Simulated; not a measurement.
Q: Ca (bcc (W type), space group No. 229) is relaxed with the unnamed program at the PBE level (PAW). What lattice parameters of the conventional cell result?

A: a = 4.384 Å.

Space group Im-3m (bcc (W type)). This is a known high-temperature phase of the composition, computed here at zero pressure and temperature. Symmetry was held in the PBE relaxation; its stability against distortions is not shown here.

Potentials: the later of the program's two PAW sets.
